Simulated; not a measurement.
Task: Write an input for a single-point calculation of RaTe with PBE (scalar-relativistic), a cutoff of 600 eV (density cutoff 5 times that), a Γ-centred 6×6×6 mesh and Gaussian smearing of 0.05 eV, without spin polarisation. Forces, stress and eigenvalues are wanted. The structure:
```
CELL_PARAMETERS angstrom
0.0000000000 3.7716823914 3.7716823914
3.7716823914 0.0000000000 3.7716823914
3.7716823914 3.7716823914 0.0000000000
ATOMIC_POSITIONS crystal
Ra 0.5000000000 0.5000000000 0.5000000000
Te 0.0000000000 0.0000000000 0.0000000000
```

Result: 
```yaml
crystal:
  lattice:
    - [0.0, 3.7716823914, 3.7716823914]
    - [3.7716823914, 0.0, 3.7716823914]
    - [3.7716823914, 3.7716823914, 0.0]
  atoms:
    - { symbol: Ra, position: [0.5, 0.5, 0.5] }
    - { symbol: Te, position: [0.0, 0.0, 0.0] }
basis:
  ecutwfc: 600
  ecutrho_ratio: 5
kpoints:
  mp_grid: { grid: [6, 6, 6] }
hamiltonian:
  xc: pbe
scf:
  occupations: { method: gaussian, width: 0.05 }
output:
  forces: true
  stress: true
  eigenvalues: true
```

Run as written, it has 36 valence electrons, 3527 plane waves at Γ, 48 symmetry operations and 16 irreducible k-points; it took 7 SCF iterations in all. It took roughly 12 core-seconds on a shared host.

The cell came from substitution into a structure type; whether the compound takes it is for experiment to say.
